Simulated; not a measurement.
MgO:
```
CELL_PARAMETERS angstrom
      5.51074     0.00000     0.00000
      0.00000     5.51074     0.00000
      0.00000     0.00000     3.27642
ATOMIC_POSITIONS crystal
  Mg 0.32053 0.67947 0.00000
  Mg 0.67947 0.32053 0.00000
  Mg 0.82053 0.82053 0.50000
  Mg 0.17947 0.17947 0.50000
  O  0.31657 0.31657 0.00000
  O  0.68343 0.68343 0.00000
  O  0.18343 0.81657 0.50000
  O  0.81657 0.18343 0.50000
```

Relaxed with PBEsol. Special points in fractions of this cell's reciprocal vectors: Γ (0.000, 0.000, 0.000); X (0.000, 0.500, 0.000); M (0.500, 0.500, 0.000); Z (0.000, 0.000, 0.500); R (0.000, 0.500, 0.500); A (0.500, 0.500, 0.500).

### Question
List the band energies nearest the valence-band maximum at these points for plane-wave PAW PBEsol.

### Answer
In eV from the valence-band maximum; about four levels below and three above (degenerate sets whole), none deeper than 8.9 eV; points with the same levels are listed once.

```csv
k,below,above
Γ,-0.33 -0.04 -0.04 -0.02,3.36 8.21 8.36
X,-0.33 -0.33 -0.28 -0.28,5.53 5.53 7.96 7.96
M,-0.44 -0.44 -0.37 -0.37,6.54 6.54 6.67 6.67
Z,-0.79 -0.79 -0.51 -0.51,7.70 7.70 8.77 8.77
R,-0.60 -0.60 -0.20 -0.20,7.88 7.88 7.98 7.98
A,-0.53 -0.53 -0.43 -0.43,7.05 7.05 7.80 7.80
```

Space group P4_2/mnm. The start of the workflow was typed in or built on a structure type; neither database checked (COD, Materials Project) lists it. It is not the phase usual at ambient conditions (space group No. 225). The PBEsol relaxation kept the symmetry of its start; its stability against distortions is not shown here.

Potentials: the earlier of the program's two PAW sets. The files were generated under PBE; for other functionals the program regenerates the frozen cores, and for LDA and PBEsol the local potential too.
